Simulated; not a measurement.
**TiAl3-type PaHg3**

Method: PBE+U (U_eff = 3 eV on Pa 5f), scalar-relativistic; collinear spin; PAW, 420 eV, Γ-centred 8×8×8 mesh, 0.05 eV Gaussian smearing. The datasets are the program's generated set soft_2.

```cif
data_structure
_symmetry_space_group_name_H-M 'I4/mmm'
_symmetry_Int_Tables_number 139
_cell_length_a 4.9343
_cell_length_b 4.9343
_cell_length_c 8.5300
_cell_angle_alpha 90.000
_cell_angle_beta 90.000
_cell_angle_gamma 90.000
_cell_volume 207.68
loop_
_atom_site_label
_atom_site_type_symbol
_atom_site_symmetry_multiplicity
_atom_site_Wyckoff_symbol
_atom_site_fract_x
_atom_site_fract_y
_atom_site_fract_z
_atom_site_occupancy
Pa1 Pa 2 a 0.00000 0.00000 0.00000 1
Hg1 Hg 2 b 0.50000 0.50000 0.00000 1
Hg2 Hg 4 d 0.00000 0.50000 0.25000 1
```

The structure was built from a prototype; whether the compound forms in it isn't claimed.

Magnetic state: ferromagnetic, site spin moments Pa 1.65 μB.

The cell above was scaled in volume, and shape and atoms were relaxed at each volume within its symmetry. Energies are counted from the cell above.

| V (Å³/atom) | ΔE (meV/atom) | P (GPa) | largest moment (μB) |
| --- | --- | --- | --- |
| 24.92 | 7.4 | 2.4 | 1.61 |
| 25.44 | 1.8 | 1.2 | 1.63 |
| 25.96 | 0.0 | 0.0 | 1.65 |
| 26.48 | 1.7 | -1.0 | 1.67 |
| 27.00 | ? | ? | ? |

(1) Fill in the withheld row.

(2) What do the points give for the equilibrium volume, the bulk modulus and its pressure derivative (third-order Birch–Murnaghan)?

Answers:

(1) ΔE (meV/atom): 6.3, P (GPa): -1.9, largest moment (μB): 1.69.

(2) V0 = 25.96 Å³/atom, B0 = 53 GPa, B0′ isn't fixed: the energies give 5.2, and a fit of the pressures differs by over 0.35.

B0·V0 = 52.6 GPa × 25.96 Å³ = 8.53 eV/atom sets the scale: near the minimum ΔE ≈ ½ B0 V0 x², with x = V/V0 − 1, and a pressure of 0.5 GPa squeezes the volume by about 1 %. At the ends of the curve: x = −4.0 % predicts 6.8 meV/atom and the run gives 7.4; x = +4.0 % predicts 6.8 meV/atom and the run gives 6.3. The curve is steeper than the parabola on the compressed side and flatter on the expanded side: the bulk modulus rises with pressure.

Open d and f shells can converge to several self-consistent states; this is the one that the run reached. For elements this heavy, spin–orbit coupling would shift levels and gaps; it isn't included here. Site moments are of spin, integrated over atomic spheres. A U this large suits insulating oxides and halides; in metallic or weakly ionic compounds it tends to overlocalise the f shell and to swell the cell, often by several per cent. Moments, order and f weight that it makes in a metal aren't predictions. Only parallel moments were tried, so the real magnetic order may be another.

Timing: 5 of the runs behind this (inputs of 4 atoms) needed 61 s to 1.8 min of wall time each (median 69 s), on 2 threads (processor not recorded). The program was a development build.
